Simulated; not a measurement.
Relaxed-ion elastic tensor of FeS$_{2}$ in space group Pa-3 (No. 205; Fe on 4a, S on 8c) in GPa (Voigt order), the unnamed program at the r²SCAN level (PAW); density 5.05 g/cm³, 13.14 Å³ per atom.

```
 407  29.6  29.6   0.0   0.0   0.0
29.6   407  29.6   0.0   0.0   0.0
29.6  29.6   407   0.0   0.0   0.0
 0.0   0.0   0.0   121   0.0   0.0
 0.0   0.0   0.0   0.0   121   0.0
 0.0   0.0   0.0   0.0   0.0   121
```

Question: Is the crystal mechanically stable?

Answer: Yes: the smallest eigenvalue of C is 121 GPa.

Question: Work out the Voigt, Reuss and Hill averages.

Answer: K_V = 155, K_R = 155, K_H = 155; G_V = 148, G_R = 142, G_H = 145 GPa.

Question: Give Young's modulus, Poisson's ratio, Pugh's ratio and the universal anisotropy index.

Answer: E = 9KG/(3K + G) = 332 GPa; ν = 0.14; K/G = 1.07 (brittle by the Pugh limit of 1.75); A_U = 5G_V/G_R + K_V/K_R − 6 = 0.24.

Question: Estimate the sound speeds and the Debye temperature.

Answer: v_l = √((K + 4G/3)/ρ) = 8310 m/s, v_t = √(G/ρ) = 5360 m/s, mean 5880 m/s; Θ = (h/k)(3n/4πV)^(1/3) v_m = 742 K.

Question: Give the Zener ratio and Young's modulus along [100], [110] and [111].

Answer: A = 2C44/(C11 − C12) = 0.64; 1/E = S11 − 2(S11 − S12 − S44/2)Γ with Γ = 0, 1/4, 1/3 gives 403, 311, 289 GPa.

Symmetry was held in the r²SCAN relaxation; phonons on a q-mesh show no instability. The workflow began spin-polarised and lost its moments.

Potentials: the later of the program's two PAW sets.
